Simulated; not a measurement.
A run. Input:

Input:
```yaml
crystal:
  lattice:
    - [2.7000001774, 0.0, 0.0]
    - [-1.3500000887, 2.3382687439, 0.0]
    - [0.0, 0.0, 4.2768]
  atoms:
    - { symbol: Ru, position: [0.3333333333, 0.6666666667, 0.75] }
    - { symbol: Ru, position: [0.6666666667, 0.3333333333, 0.25] }
kpoints:
  mp_grid: { grid: [14, 14, 8] }
hamiltonian:
  xc: r2scan
  pseudopotentials: { paw: { folder: ./paw }, kind: paw }
scf:
  occupations: { method: gaussian, width: 0.1 }
relax:
  f_tol: 0.02
  max_steps: 150
  cell: {}
output: { eigenvalues: true }
```

Output (shortened):

```
Pseudopotential: Ru, paw, valence charge 16
Functional definition: r2SCAN
Crystal: 2 atoms, lattice volume = 27.001 Å³
Basis set: ecut = 500 eV, 687 PW (Γ), exchange–correlation on 80×80×128 points (64 copies of the dense FFT grid, shifted against one another)
Bands: 20, of which v1, the nominal top of the filled ones, is band 16 counted from 1 (15 counted from 0)
Symmetry: 24 space group operations
Space group: P63/mmc (ITA 194), of the structure as read, at distance tolerance 3.0e-5 Å
k-points: 120 of 1568
SCF iter   1: F=—  HF=-11782.415127 eV  |F-HF|=—  |Δ(HF+E_count)|=         —  Δρ=1.14e-1  dr2=3.41e0  dr2_τ=8.10e-2  ethr=3.10e-3  ⟨swp⟩=4.9  Hψ=9936  notcnv=0
preconditioner: auto → none
SCF iter   2: F=—  HF=-11781.484675 eV  |F-HF|=—  |Δ(HF+E_count)|=   9.30e-1  Δρ=5.05e-2  dr2=6.34e-1  dr2_τ=6.09e-2  ethr=3.10e-3  ⟨swp⟩=2.5  Hψ=5211  notcnv=0  defer=26
SCF iter   3: F=—  HF=-11781.475011 eV  |F-HF|=—  |Δ(HF+E_count)|=   9.66e-3  Δρ=9.56e-3  dr2=1.54e-2  dr2_τ=8.06e-4  ethr=1.98e-3  ⟨swp⟩=2.2  Hψ=3956  notcnv=0  defer=26
SCF iter   4: F=—  HF=-11781.484581 eV  |F-HF|=—  |Δ(HF+E_count)|=   9.57e-3  Δρ=2.69e-3  dr2=1.86e-3  dr2_τ=8.20e-5  ethr=4.81e-5  ⟨swp⟩=2.0  Hψ=4720  notcnv=0  defer=26
SCF iter   5: F=—  HF=-11781.484053 eV  |F-HF|=—  |Δ(HF+E_count)|=   5.28e-4  Δρ=3.64e-4  dr2=3.27e-5  dr2_τ=1.38e-6  ethr=5.80e-6  ⟨swp⟩=2.0  Hψ=3359  notcnv=0  defer=26
SCF iter   6: F=—  HF=-11781.484046 eV  |F-HF|=—  |Δ(HF+E_count)|=   7.05e-6  Δρ=3.75e-5  dr2=2.00e-7  dr2_τ=2.53e-8  ethr=1.02e-7  ⟨swp⟩=2.3  Hψ=3750  notcnv=0  defer=26
SCF iter   7: F=-11781.484046 eV  HF=-11781.484046 eV  |F-HF|=3.35e-9  |Δ(HF+E_count)|=   3.30e-8  Δρ=6.72e-6  dr2=3.89e-9  dr2_τ=1.36e-9  ethr=3.13e-10  ⟨swp⟩=6.2  Hψ=9869  notcnv=0
SCF 1 converged in 7 iterations: F = -11781.484046 eV  dr2 = 3.89e-9
relax step   1: F+E_penalty+E_count = -11781.48404626 eV  Δ(F+E_penalty+E_count) = +0.000e0 eV  max|allowed force component| = 1.966e-17 eV/Å  Δτ_max = 0.0000 Å  P = +0.290 GPa  Ω = 27.001 Å³  (7 SCF iters, dr2 threshold 1.00e-7 eV, accepted)
Crystal: 2 atoms, lattice volume = 27.072 Å³
iter 1 solved again at ethr=5.07e-7 eV; its pass at ethr=3.10e-3 eV (dr2=1.62e-4 eV) is discarded
SCF iter   1: F=—  HF=-11781.481313 eV  |F-HF|=—  |Δ(HF+E_count)|=         —  Δρ=9.27e-4  dr2=1.76e-4  dr2_τ=3.01e-3  ethr=5.07e-7  ⟨swp⟩=2.0  Hψ=14546  notcnv=0
preconditioner: auto → none
SCF iter   2: F=—  HF=-11781.484355 eV  |F-HF|=—  |Δ(HF+E_count)|=   3.04e-3  Δρ=5.34e-4  dr2=3.31e-5  dr2_τ=5.49e-6  ethr=5.07e-7  ⟨swp⟩=2.2  Hψ=4366  notcnv=0
SCF iter   3: F=—  HF=-11781.484357 eV  |F-HF|=—  |Δ(HF+E_count)|=   2.17e-6  Δρ=2.73e-4  dr2=5.72e-6  dr2_τ=5.24e-7  ethr=1.04e-7  ⟨swp⟩=2.3  Hψ=3659  notcnv=0
SCF iter   4: F=—  HF=-11781.484362 eV  |F-HF|=—  |Δ(HF+E_count)|=   4.83e-6  Δρ=6.24e-5  dr2=4.97e-7  dr2_τ=1.47e-7  ethr=1.79e-8  ⟨swp⟩=3.0  Hψ=4449  notcnv=0
SCF iter   5: F=-11781.484362 eV  HF=-11781.484362 eV  |F-HF|=3.00e-8  |Δ(HF+E_count)|=   2.57e-8  Δρ=1.63e-5  dr2=6.30e-8  dr2_τ=3.89e-9  ethr=6.25e-10  ⟨swp⟩=5.0  Hψ=10547  notcnv=0
SCF 2 converged in 5 iterations: F = -11781.484362 eV  dr2 = 6.30e-8
relax step   2: F+E_penalty+E_count = -11781.48436227 eV  Δ(F+E_penalty+E_count) = -3.160e-4 eV  max|allowed force component| = 1.735e-17 eV/Å  Δτ_max = 0.0000 Å  P = -0.446 GPa  Ω = 27.072 Å³  energy of the carried Pulay correction = -2.268e-5 eV  (5 SCF …
Crystal: 2 atoms, lattice volume = 27.031 Å³
iter 1 solved again at ethr=1.04e-7 eV; its pass at ethr=3.10e-3 eV (dr2=3.32e-5 eV) is discarded
SCF iter   1: F=—  HF=-11781.484320 eV  |F-HF|=—  |Δ(HF+E_count)|=         —  Δρ=3.95e-4  dr2=3.24e-5  dr2_τ=5.95e-4  ethr=1.04e-7  ⟨swp⟩=3.0  Hψ=13889  notcnv=0
preconditioner: auto → none
SCF iter   2: F=—  HF=-11781.484936 eV  |F-HF|=—  |Δ(HF+E_count)|=   6.16e-4  Δρ=2.37e-4  dr2=6.85e-6  dr2_τ=1.14e-6  ethr=1.01e-7  ⟨swp⟩=2.2  Hψ=4363  notcnv=0
SCF iter   3: F=—  HF=-11781.484936 eV  |F-HF|=—  |Δ(HF+E_count)|=   1.10e-7  Δρ=1.22e-4  dr2=1.17e-6  dr2_τ=1.03e-7  ethr=2.14e-8  ⟨swp⟩=2.3  Hψ=3648  notcnv=0
SCF iter   4: F=-11781.484937 eV  HF=-11781.484937 eV  |F-HF|=2.63e-8  |Δ(HF+E_count)|=   9.47e-7  Δρ=2.69e-5  dr2=9.61e-8  dr2_τ=2.86e-8  ethr=6.25e-10  ⟨swp⟩=2.9  Hψ=10096  notcnv=0
SCF 3 converged in 4 iterations: F = -11781.484937 eV  dr2 = 9.61e-8
relax step   3: F+E_penalty+E_count = -11781.48493724 eV  Δ(F+E_penalty+E_count) = -5.750e-4 eV  max|allowed force component| = 1.168e-16 eV/Å  Δτ_max = 0.0000 Å  P = -0.015 GPa  Ω = 27.031 Å³  energy of the carried Pulay correction = -9.733e-6 eV  (4 SCF …
Crystal: 2 atoms, lattice volume = 27.031 Å³
iter 1 solved again at ethr=3.25e-8 eV; its pass at ethr=3.10e-3 eV (dr2=1.04e-5 eV) is discarded
SCF iter   1: F=—  HF=-11781.484910 eV  |F-HF|=—  |Δ(HF+E_count)|=         —  Δρ=1.86e-4  dr2=2.72e-7  dr2_τ=6.60e-8  ethr=3.25e-8  ⟨swp⟩=3.5  Hψ=17769  notcnv=0
preconditioner: auto → none
SCF iter   2: F=—  HF=-11781.484938 eV  |F-HF|=—  |Δ(HF+E_count)|=   2.83e-5  Δρ=9.24e-5  dr2=5.16e-8  dr2_τ=6.03e-7  ethr=8.52e-10  ⟨swp⟩=2.0  Hψ=3330  notcnv=0
SCF iter   3: F=—  HF=-11781.484948 eV  |F-HF|=—  |Δ(HF+E_count)|=   1.03e-5  Δρ=1.87e-5  dr2=5.37e-9  dr2_τ=2.44e-8  ethr=1.61e-10  ⟨swp⟩=2.7  Hψ=3986  notcnv=0
SCF iter   4: F=—  HF=-11781.484949 eV  |F-HF|=—  |Δ(HF+E_count)|=   4.17e-7  Δρ=2.22e-6  dr2=3.35e-10  dr2_τ=2.51e-10  ethr=1.68e-11  ⟨swp⟩=2.5  Hψ=4130  notcnv=0
SCF iter   5: F=-11781.484949 eV  HF=-11781.484949 eV  |F-HF|=1.67e-10  |Δ(HF+E_count)|=   4.01e-9  Δρ=5.39e-7  dr2=1.61e-11  dr2_τ=1.03e-11  ethr=1.00e-12  ⟨swp⟩=4.1  Hψ=12426  notcnv=0
SCF 4 converged in 5 iterations: F = -11781.484949 eV  dr2 = 1.61e-11
relax step   4: F+E_penalty+E_count = -11781.48494868 eV  Δ(F+E_penalty+E_count) = -1.144e-5 eV  max|allowed force component| = 1.203e-16 eV/Å  Δτ_max = 0.0000 Å  P = -0.013 GPa  Ω = 27.031 Å³  stress off target by 1.46e-2 GPa  SCF on the basis re-selected at …
basis re-selected at this cell: Δ(F+E_penalty+E_count) = -1.144e-5 eV, ΔP = +0.002 GPa vs the last step
the relaxation is at rest under the 24 symmetry operations that the run kept from its start: a minimum is not shown …
SCF converged after 5 iterations
Stability not checked: this state was not tested for a lower state beside it, because too few of the mixer's solves of this state at the end of the SCF gave a …
Free energy (F): -11781.484949 eV
Harris-Foulkes:  -11781.484949 eV  (|F-HF|=1.67e-10)
Internal energy: -11781.474647 eV  (E = F + TS)
E sigma→0 (E₀):  -11781.479798 eV
Entropy (-TS):   -0.010302 eV (-5.151 meV/atom)
Fermi energy:    23.314028 eV
--- Per-component energies (eV) ---
  E_band       = -140.719745
  E_kinetic    = 920.281773
  E_local      = -2528.948412  (includes V_loc(G=0)·N_el)
  E_nonlocal   = 825.355935
  E_hartree    = 838.099673
  E_xc         = -327.314965
  E_vxc        = -479.670828  (∫ρ·V_xc dr)
  E_paw        = -7039.572701  (= ΣΔE_a)
  E_vpaw       = -588.761057  (= ΣTr[D̂ρ^β])
  E_aug_tail   = 0.001316  (compensation charges beyond the density's cutoff)
  E_vtau       = 34.822145  (kinetic-family band-sum trace: ∫τ·v_τ [+ j·A + Jᵃ·Aᵃ] dr)
  E_ewald      = -4468.755362
  E_core_change = -0.621905  (= ΣΔE_core)
  E_smearing   = -0.010302  (= −TS)
  E_closure    = 0.000000  (closes the sum)
  Σ components = -11781.484949   (vs F -11781.484949, Δ=0.00e0)
  [band-id]    e_kinetic+e_local+e_nonlocal+2·e_hartree+e_vxc+e_vpaw+e_augmentation_tail+e_vtau = -140.719783   (vs E_band -140.719745, Δ=-3.73e-5)
--- Forces (eV/Å), atoms counted from 1 ---
  atom   1  Ru     0.00000000     0.00000000     0.00000000
  atom   2  Ru     0.00000000     0.00000000     0.00000000
  max |Σ_I F_I| component: 4.63e-18 eV/Å
--- Stress (GPa, compression-positive) ---
       -0.014633       0.000000       0.000000
        0.000000      -0.014633       0.000000
        0.000000       0.000000      -0.010918
  P = ⅓ Tr σ = -0.0134 GPa (-0.134 kbar)
--- Band table (eV; the first three rows and the last of 120) ---
  k-point 0: bands = ["-52.0217", "-51.7890", "-21.7764", "-20.7537", "-20.7537", "-20.5640", "-20.5640", "-20.5143", "14.9738", "16.8043", "20.6004", "20.6004", "20.8302", "21.3175", "21.3175", "21.8093", "21.8093", "24.5596", "24.5596", "24.7434"]
  k-point 1: bands = ["-52.0130", "-51.7980", "-21.7305", "-20.7465", "-20.7465", "-20.5713", "-20.5713", "-20.5648", "15.1591", "16.8679", "20.4872", "20.4872", "20.7371", "21.2072", "21.2072", "22.0686", "22.0686", "24.1415", "24.5704", "24.5704"]
  k-point 2: bands = ["-51.9881", "-51.8236", "-21.5991", "-20.7261", "-20.7261", "-20.7073", "-20.5920", "-20.5920", "15.6793", "17.0264", "20.3340", "20.3340", "20.5082", "20.9404", "20.9404", "22.6373", "22.6373", "22.8019", "24.5308", "24.5308"]
  k-point 119: bands = ["-51.7760", "-51.7760", "-21.5195", "-21.5195", "-21.1949", "-21.1949", "-20.7286", "-20.7286", "18.2498", "18.2498", "19.1009", "19.1009", "20.4531", "20.4531", "22.1267", "22.1267", "24.6387", "24.6387", "31.6856", "31.6856"]
--- Relaxed structure (3 steps of the walk, 3 accepted, 1 SCFs on fresh bases) ---
  F+E_penalty+E_count = -11781.48494868 eV   max|allowed force component| = 1.203e-16 eV/Å   (the final SCF, on the basis selected at the relaxed cell)
  cell:  # Å, volume = 27.0311 Å³
    - [2.70611061225802, 0.0, 0.0]
    - [-1.35305530612901, 2.3435605356661062, 0.0]
    - [0.0, 0.0, 4.2622728283975615]
  atoms:
    - { symbol: Ru, position: [0.3333333333333333, 0.6666666666666666, 0.7500000000000001] }
    - { symbol: Ru, position: [0.6666666666666666, 0.3333333333333333, 0.25000000000000006] }
```

Cost: about 22 core-seconds (a rough figure) on shared cores.

Space group P6_3/mmc (hcp (Mg type)). The r²SCAN relaxation kept the symmetry of its start. No spin polarisation was allowed. Scalar-relativistic: spin–orbit coupling is off unless named, which matters more the heavier the elements.

Potentials: the earlier of the program's two PAW sets. The files were generated under PBE; for other functionals the program regenerates the frozen cores, and for LDA and PBEsol the local potential too.

The program is a plane-wave DFT code.
